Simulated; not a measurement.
AlCo:
```xyz
4
Lattice="1.3358 -4.6938 0.0000 1.3358 4.6938 0.0000 0.0000 0.0000 3.9791" Properties=species:S:1:pos:R:3 pbc="T T T"
Al     1.3358    -1.5800     0.9948
Co     1.3358    -4.1038     0.9948
Al     1.3358     1.5800     2.9844
Co     1.3358     4.1038     2.9844
```
The run is spin-polarised; directions of the spins, atom by atom: 0 ↑ 0 ↑.

Relaxed with r²SCAN. Special points in fractions of this cell's reciprocal vectors: Γ (0.000, 0.000, 0.000); Y (-0.500, 0.500, 0.000); C0 (-0.270, 0.730, 0.000); Σ0 (0.270, 0.270, 0.000); Z (0.000, 0.000, 0.500); A0 (0.270, 0.270, 0.500); E0 (-0.270, 0.730, 0.500); T (-0.500, 0.500, 0.500); S (0.000, 0.500, 0.000); R (0.000, 0.500, 0.500).

### Question
List the band energies nearest the Fermi level at these points for DFT-r²SCAN with PAW potentials.

### Answer
In eV from the Fermi level; about four levels below and three above (degenerate sets whole), none deeper than 8.9 eV; points with the same levels are listed once.

```csv
k,below,above
Γ ↑,-1.87 -1.86 -1.78 -0.99,1.96 6.19 6.20
Y ↑,-2.31 -2.08 -1.90 -1.72,0.21 1.28 1.55
C0 ↑,-2.32 -2.09 -0.83 -0.48,3.61 3.82 3.88
Z ↑,-1.82 -1.82 -1.61 -1.61,2.07 2.07 10.62 10.62
A0 ↑,-0.82 -0.82 -0.22 -0.22,0.27 0.27 5.36 5.36
T ↑,-1.62 -1.62 -1.25 -1.25,6.64 6.64 9.16 9.16
S ↑,-2.31 -1.60 -0.72 -0.30,1.32 3.30 5.06
R ↑,-1.91 -1.91 -0.83 -0.83,0.13 0.13 0.49 0.49
Γ ↓,-0.74 -0.54 -0.47 -0.16,0.87 1.13 2.68
Y ↓,-0.82 -0.59 -0.39 -0.18,0.21 1.15 1.57
C0 ↓,-1.60 -1.24 -0.72 -0.04,0.77 1.20 3.88
Z ↓,-0.74 -0.74 -0.09 -0.09,0.65 0.65 3.03 3.03
A0 ↓,-2.06 -2.06 -1.14 -1.14,0.54 0.54 1.28 1.28
T ↓,-1.82 -1.82 -0.70 -0.70,0.32 0.32 0.61 0.61
S ↓,-1.09 -0.95 -0.71 -0.21,1.03 1.06 2.06
R ↓,-2.10 -2.10 -0.65 -0.65,0.51 0.51 0.97 0.97
```

Space group Cmcm. The start of the workflow was typed in or built on a structure type; neither database checked (COD, Materials Project) lists it. Its standing as an ambient phase is unchecked. The cell was relaxed with r²SCAN under the symmetry of its start; its stability against distortions is not shown here. The final state is ferromagnetic. An antiferromagnetic start, tried on a coarser mesh, fell back to the same state, so no other order was compared and this is not a proven ground state. Other orbital occupations within this spin state were not tried.

Potentials: the earlier of the program's two PAW sets.
